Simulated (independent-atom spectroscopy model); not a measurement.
## X-ray reflectivity of B₄C / Si

Simulated: specular X-ray reflectivity by Parratt recursion with Névot-Croce roughness and Henke factors; no beam divergence or background; θ is the grazing angle of incidence, not 2θ. Photon energy 17479.3 eV; layers from the top.

| layer | density (g/cm³) | thickness (nm) | roughness of its top (nm) |
| --- | --- | --- | --- |
| B₄C | 2.29 | 17.2 | 0.93 |
| Si | 2.33 | substrate | 0.75 |

(θ (°), log₁₀ R): (0.080, 0.00), (0.110, -1.05), (0.140, -1.55), (0.170, -2.03), (0.200, -2.54), (0.230, -2.77), (0.260, -2.97), (0.290, -3.34), (0.320, -3.65), (0.350, -3.75), (0.380, -3.95), (0.410, -4.31), (0.440, -4.54), (0.470, -4.61), (0.500, -4.83), (0.530, -5.20), (0.560, -5.39), (0.590, -5.44), (0.620, -5.69), (0.650, -6.11), (0.680, -6.25), (0.710, -6.29), (0.740, -6.59), (0.770, -7.07), (0.800, -7.15), (0.830, -7.19), (0.860, -7.55), (0.890, -8.12), (0.920, -8.10), (0.950, -8.13), (0.980, -8.57)

The reflectivity stays below one half from 0.11° on. Away from its ends the grid shows 1 minimum deeper than 0.02 in log₁₀ R, and log₁₀ R is -8.6 at 0.98°. Above the critical angle this step would barely resolve the fastest fringes.
